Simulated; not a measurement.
# AuCu3-type AcSi3

The computed numbers are results of PBE, scalar-relativistic (no spin polarisation) in a plane-wave PAW code at 600 eV, 8×8×8 k-mesh, Gaussian smearing of 0.05 eV; PAW files: the program's generated set soft_2.

```
Ac Si
1.0
     4.44260    0.00000    0.00000
     0.00000    4.44260    0.00000
     0.00000    0.00000    4.44260
Ac Si
1 3
Direct
  0.00000 0.00000 0.00000
  0.00000 0.50000 0.50000
  0.50000 0.50000 0.00000
  0.50000 0.00000 0.50000
```

The structure was built from a prototype; whether the compound forms in it isn't claimed.

The cell is relaxed to zero pressure at this level.

The cell has space group Pm-3m (read at 0.01 Å). In it the stress is 0.00, 0.00, 0.00, 0.00, 0.00, 0.00 GPa and the largest force component 0.000 eV/Å. Each change below starts from this cell, without further relaxation. Stress is in GPa, positive in compression, in the order xx, yy, zz, yz, xz, xy; energies are counted from the cell above and are free energies with the smearing's entropy, which match forces and stress in a metal.

Question: What happens when atom 4 (Si) is moved by 0.05 Å along y?

Answer: The energy changes by -3.1 meV per cell, and the force on it along the shift is 0.123 eV/Å (−F/u = -2.47 eV/Å²). Stress: -0.01, 0.04, -0.01, 0.00, 0.00, 0.00.
```tsv
atom	Fx (eV/Å)	Fy	Fz
Ac1	0.000	-0.029	0.000
Si2	0.000	-0.047	0.000
Si3	0.000	-0.047	0.000
Si4	0.000	0.123	0.000
```

Question: What happens when atom 3 (Si) is moved by 0.02 Å along y?

Answer: The energy changes by 0.9 meV per cell, and the force on it along the shift is -0.090 eV/Å (−F/u = 4.51 eV/Å²). Stress: 0.01, 0.00, 0.00, 0.00, 0.00, 0.00.
| atom | Fx (eV/Å) | Fy | Fz |
| --- | --- | --- | --- |
| Ac1 | 0.000 | 0.102 | 0.000 |
| Si2 | 0.000 | 0.007 | 0.000 |
| Si3 | 0.000 | -0.090 | 0.000 |
| Si4 | 0.000 | -0.019 | 0.000 |

Question: What stress follows from an engineering strain of -1 % in zz, atoms carried along?

Answer: 0.43, 0.43, 1.21, 0.00, 0.00, 0.00 GPa; the energy changes by 3.2 meV per cell.
The change of the stress over the strain gives a clamped-atom stiffness of about 121 GPa for this component, a secant value that lies under the elastic constant in tension and over it in compression, by several per cent for each per cent of strain.
In a harmonic crystal the energy would rise by V(½Cε² − σ₀ε), with σ₀ the stress of the unstrained cell, = 3.3 meV, which matches.

Question: What stress follows from an engineering strain of -1 % in xz, atoms carried along?

Answer: -0.01, 0.00, -0.01, 0.00, 0.54, 0.00 GPa; the energy changes by 1.5 meV per cell.
The change of the stress over the strain gives a clamped-atom stiffness of about 54 GPa for this component.
In a harmonic crystal the energy would rise by V(½Cε² − σ₀ε), with σ₀ the stress of the unstrained cell, = 1.5 meV, which matches.

Question: All atoms and the cell are disturbed at random:
```xyz
4
Lattice="4.3942 0.0556 -0.0506 0.0556 4.3816 -0.0217 -0.0506 -0.0217 4.4632" Properties=species:S:1:pos:R:3 pbc="T T T"
Ac    0.0037    0.0021    0.0552
Si    0.0089    2.1969    2.1430
Si    2.1916    2.2551   -0.0458
Si    2.1949   -0.0386    2.2386
```
Give the energy change, the stress and the forces.

Answer: 76.2 meV per cell; stress 1.76, 2.64, 0.83, 0.51, 1.17, -1.14 GPa.
| atom | Fx (eV/Å) | Fy | Fz |
| --- | --- | --- | --- |
| Ac1 | -0.146 | 0.303 | -0.751 |
| Si2 | -0.002 | 0.041 | 0.671 |
| Si3 | 0.228 | -0.157 | -0.020 |
| Si4 | -0.080 | -0.187 | 0.101 |

Question: All atoms and the cell are disturbed at random:
```
CELL_PARAMETERS angstrom
4.43166 -0.06687 -0.01057
-0.06687 4.50330 -0.04302
-0.01057 -0.04302 4.41821
ATOMIC_POSITIONS crystal
Ac 0.00612 0.98542 0.00730
Si 0.99405 0.49267 0.50058
Si 0.50214 0.50888 0.01058
Si 0.49769 0.01304 0.48154
```
Give the energy change, the stress and the forces.

Answer: 75.3 meV per cell; stress 0.59, -1.01, 0.44, 0.96, 0.29, 1.29 GPa.
| atom | Fx (eV/Å) | Fy | Fz |
| --- | --- | --- | --- |
| Ac1 | -0.210 | 0.570 | -0.736 |
| Si2 | -0.093 | -0.220 | 0.053 |
| Si3 | 0.033 | -0.548 | 0.177 |
| Si4 | 0.269 | 0.198 | 0.505 |

Scalar-relativistic only: spin–orbit splittings of the heavy atoms' levels are missing. The cell is a metal with an odd number of electrons, and spin polarisation wasn't tried. A displaced or strained copy of the relaxed cell lay 0.8 meV/atom lower, so on this mesh the structure isn't a minimum; in a metal a finer mesh can change so small a difference.

Timing: 7 timed runs behind this (PBE single point; inputs of 4 atoms) needed 6.2 to 39 s of wall time each (median 16 s), on 2 threads (processor not recorded). The program was a development build.
